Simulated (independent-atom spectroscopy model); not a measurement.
ZrHBr: electron backscattering and penetration

Material: ZrHBr, density 5.42 g/cm³ (from a DFT-relaxed cell). Monte Carlo simulation with 6000 electron tracks, free-atom Dirac elastic cross sections and the Joy-Luo stopping power; no straggling, secondaries or channelling.

Beam tilt 70° from the normal.

| beam (keV) | backscatter coefficient | mean exit energy / beam energy | depth holding 99 % of tracks (nm) | median deposition depth (nm) | radius holding 90 % of exits (nm) |
| --- | --- | --- | --- | --- | --- |
| 5 | 0.60 | 0.80 | 170 | 37 | 100 |
| 10 | 0.60 | 0.81 | 490 | 120 | 290 |
| 25 | 0.62 | 0.84 | 2200 | 570 | 1200 |

Run: 0.89 s of CPU time on 1 thread of Intel(R) Xeon(R) Processor @ 2.60GHz (shared host), peak memory 0.87 GiB.
